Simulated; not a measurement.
FeS in space group P4/nmm (No. 129; Fe on 2a, S on 2c), DFT-r²SCAN with PAW potentials, all energies at zero smearing, with the estimated change up to a 700 eV cutoff added, with one set of potentials and settings (totals compare only within such a set). Cell of 4 atoms (2 Fe, 2 S): -10784.649 eV.

| element | reference phase | E (eV/atom) |
|---|---|---|
| Fe | Im-3m, 1 atoms in the cell, spin-polarised | -4485.8961 |
| S | P2/c, 32 atoms in the cell | -905.8156 |

Formation energy per atom, worked out: (-10784.649 − 2×(-4485.8961) − 2×(-905.8156))/4 = -0.306 eV/atom (-30 kJ per mol of atoms), at 0 K, without zero-point energy or fitted corrections.

The workflow started from a Materials Project entry (that database holds measured and hypothetical structures alike); the Crystallography Open Database files this formula in space group No. 129, but the cells were not matched. Its standing as an ambient phase is unchecked. Symmetry was held in the r²SCAN relaxation; its stability against distortions is not shown here. The run is not spin-polarised. A crystal of weakly bound layers computed without a dispersion correction: the cell and the soft elastic constants depend strongly on that. The references are the lowest solids computed at this level, not always the standard phases.

Potentials: the later of the program's two PAW sets.
